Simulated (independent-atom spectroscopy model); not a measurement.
# Electron mean free paths of BaNaCeNbO₆

Material: BaNaCeNbO₆, density 5.247 g/cm³ (from a DFT-relaxed cell). Computed with TPP-2M (inelastic) and free-atom Dirac partial waves (elastic, transport); the effective attenuation length for overlayers is L = λ(1 − 0.738 ω) with albedo ω = λ/(λ + λ_tr). The TPP-2M gap parameter is set to 0, which shortens the paths if the solid is an insulator. Both formulas are extrapolated above 2 keV.

TPP-2M valence count per formula unit: 53; free-electron plasmon energy 21.7 eV.

```
energy (eV)  inelastic λ (nm)  elastic (nm)  transport (nm)  albedo  attenuation length (nm)
        100             0.499         0.283           0.856   0.368                    0.364
        327             0.886         0.561            2.15   0.292                    0.695
       1400              2.53          1.28            10.7   0.191                     2.17
       2000              3.35          1.60            17.1   0.163                     2.94
       2880              4.49          2.02            28.4   0.137                     4.04
       3000              4.64          2.07            30.0   0.134                     4.18
       5000              7.07          2.91            62.9   0.101                     6.54
      10000              12.7          4.68             179   0.066                     12.1
```
